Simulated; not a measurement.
RbF:
```
CELL_PARAMETERS angstrom
      0.00000     2.87168     2.87168
      2.87168     0.00000     2.87168
      2.87168     2.87168     0.00000
ATOMIC_POSITIONS crystal
  Rb 0.00000 0.00000 0.00000
  F  0.50000 0.50000 0.50000
```

Tensor components refer to the Cartesian frame of this cell.

Task: Give the high-frequency dielectric tensor and the Born effective charge tensors of the independent atoms from DFPT, the unnamed program at the PBE level (PAW).

Result: 
ε∞:
```
2.06  0.00  0.00
0.00  2.06  0.00
0.00  0.00  2.06
```
Z* of atom 1 (Rb), rows: field, columns: displacement, in e:
```
1.19  0.00  0.00
0.00  1.19  0.00
0.00  0.00  1.19
```
Z* of atom 2 (F), rows: field, columns: displacement, in e:
```
-1.19   0.00   0.00
 0.00  -1.19   0.00
 0.00   0.00  -1.19
```

Static charges for comparison (Bader): Rb1 +0.87, F2 -0.87 e. Born charges measure polarisation by displacement and can exceed these by far.

Space group Fm-3m (rock salt). Symmetry was held in the PBE relaxation. Spin–orbit coupling is left out wherever it is not named.

Potentials: the later of the program's two PAW sets.
